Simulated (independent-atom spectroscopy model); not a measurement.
Data sheet for K₂NaScF₆ from an independent-atom model

Density 2.842 g/cm³ (from a cell in the Crystallography Open Database); formula mass 260 g/mol; mass fractions K 30.1 %, Na 8.8 %, Sc 17.3 %, F 43.8 %.

**Photoelectron survey.** Peak areas are calculated for a homogeneous solid (computed cross sections, dipole angular factors, TPP-2M paths, tabulated binding energies of the elements, no chemical shifts). The TPP-2M gap parameter is set to 0, which shortens the paths if the solid is an insulator. At this photon energy non-dipole terms are ignored and TPP-2M is extrapolated. Listed are full shells bound by more than 14 eV, with kinetic energy above 150 eV and area above 1 % of the strongest (a doublet is listed only if both partners pass the cuts on binding and kinetic energy, and then whole if its stronger partner passes 1 %); Auger lines and the 2s levels of N, O and F are left out, and shallow levels are bands in real solids.

Conditions: photon energy 2984.3 eV, 54.7° between source and analyser.

```csv
binding energy (eV),assignment,relative intensity
18.3,K 3p,2.8
28.3,Sc 3p,2.7
34.8,K 3s,3.9
51.1,Sc 3s,2.9
63.5,Na 2s,2.3
294.6,K 2p3/2,17.3
297.3,K 2p1/2,8.9
378.6,K 2s,29.2
398.7,Sc 2p3/2,14.0
403.6,Sc 2p1/2,7.3
498.0,Sc 2s,18.9
685.4,F 1s,100.0
1070.8,Na 1s,30.6
```

**Core-loss edges.** Simulated for a thin specimen: atoms × partial cross section (first Born approximation, Dirac-Hartree-Slater continuum), single scattering, no white lines or giant resonances. Listed are K, p, d and f edges from 35 to 3200 eV; where a pair is split by more than 0.35 of the window only the lower edge is given, and overlap of windows is ignored.

Conditions: 300 keV beam, collection semi-angle 20 mrad, window 100 eV.

```tsv
edge (eV)	assignment	relative intensity	cross section (b)
295	K L2,3	100.0	19500
399	Sc L2,3	24.1	9430
685	F K	14.7	959
1071	Na K	0.92	361
```

**X-ray optical constants.** Computed refractive index n = 1 − δ + iβ (Henke tables, independent atoms, no near-edge structure). The attenuation length counts photoabsorption alone, and no critical angle is given where β exceeds 0.3 δ.

```csv
hν (eV),δ,β,attenuation length (μm),critical angle (°)
62.6,6.365e-02,4.880e-02,0.0323,–
277,3.961e-03,8.686e-04,0.410,5.10
331,3.073e-03,1.522e-03,0.196,–
524.9,1.616e-03,5.865e-04,0.320,–
805,7.696e-04,2.816e-04,0.435,–
1253.6,3.545e-04,7.014e-05,1.12,1.53
2293.2,1.066e-04,7.648e-06,5.63,0.837
4910,2.320e-05,1.888e-06,10.6,0.390
9251.7,6.659e-06,1.747e-07,61.1,0.209
12398.4,3.697e-06,5.704e-08,140,0.156
```

The total electron density is 0.816 per Å³.

**X-ray fluorescence.** Simulated primary fluorescence of a thick homogeneous sample (Sherman equation, xraylib cascade cross sections); no secondary enhancement or detector response. Only a fixed set of main lines is modelled (Kα, Kβ; from Sc Lℓ, Lη, Lα, Lβ1-4,6,15, Lγ1-3; from Gd Mα and Mβ, which are rough), and Siegbahn partners within 80 eV are merged at their weighted mean. Lines under 1 keV or 0.3 % are left out.

Conditions: 15 keV photons, incidence 30°, take-off 60° from the surface.

```tsv
energy (keV)	assignment	relative intensity	depth (μm)
3.313	K Kα1,2	100.0	13
3.590	K Kβ1,3	14.1	15
4.089	Sc Kα1,2	63.6	8.0
4.460	Sc Kβ1,3	10.1	9.9
```

The depth is the 1/e sampling depth of each line in this geometry.
